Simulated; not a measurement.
The cell below belongs to a search over invented structures; it isn't taken from experiment.

Input and command of a plane-wave DFT calculation:

```yaml
crystal:
  lattice:
    - [-1.31101403, 1.83125891, 3.85290792]
    - [1.31101403, -1.83125891, 3.85290792]
    - [1.31101403, 1.83125891, -3.85290792]
  atoms:
    - { symbol: Lu, position: [0.0, 0.0, 0.0] }
    - { symbol: H, position: [0.66951799, 0.66951799, 0.0] }
    - { symbol: H, position: [0.33048201, 0.33048201, 0.0] }
basis:
  ecutwfc: 420
kpoints:
  mp_grid: { grid: [9, 9, 9] }
hamiltonian:
  xc: pbe
scf:
  occupations: { method: gaussian, width: 0.2 }
  lower_state_search: "off"
output:
  forces: true
  stress: true
  eigenvalues: true
relax:
  adjacent_minimum: "off"
  f_tol: 0.08
  max_steps: 16
  cell: { stress_tol: 0.8 }
```

```bash
dft run input.yaml --threads 1 --pin off --max-ram 2560MiB --backend cpu --events-out ev --progress --plain --runs-dir out
```

Processor: Intel(R) Xeon(R) Processor @ 2.50GHz (Skylake/Cascade Lake), 1 thread, on a host shared with other jobs.

Q: Estimate time, memory and problem size.

A: About 2.7 min, peak memory 0.4 GiB. It solves 18 bands at 125 k points (after reduction by symmetry) with about 583 plane waves (on the last cell), in 60 SCF iterations over 8 ionic steps.
